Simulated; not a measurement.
LaN (rock salt), relaxed with r²SCAN (plane waves, PAW): a = b = c = 5.305 Å, α = β = γ = 90.00°.

| Property | Value |
|---|---|
| gap (eV) | 0.20 |
| ΔH_f (eV/atom) | -1.51 |
| B₀ by P(V) fit (GPa) | 130 |
| K_Hill (GPa) | 132 |
| G_Hill (GPa) | 71.9 |
| Θ_D (K) | 406 |

The same phase is relaxed and computed with PBEsol in the same code. What are the cell and these values now?

a = b = c = 5.251 Å, α = β = γ = 90.00°.

* **gap (eV)**: none
* **ΔH_f (eV/atom)**: -1.36
* **B₀ by P(V) fit (GPa)**: 129
* **K_Hill (GPa)**: 129
* **G_Hill (GPa)**: 68.4
* **Θ_D (K)**: 394

Built on a structure type that need not be the filed one of that space group: LaN, rock salt. Standing as an ambient phase not checked: LaN, rock salt. Unstable at this level: LaN, rock salt with PBEsol. All cells were relaxed under the symmetry of their starts (and spin orders); stability against distortions was not tested throughout. Scalar-relativistic: spin–orbit coupling is off unless named, which matters more the heavier the elements.

Potentials: the later of the program's two PAW sets.

The program is a plane-wave DFT code.

Formation energies count from the lowest solids of the elements computed at the same level, not from gases.
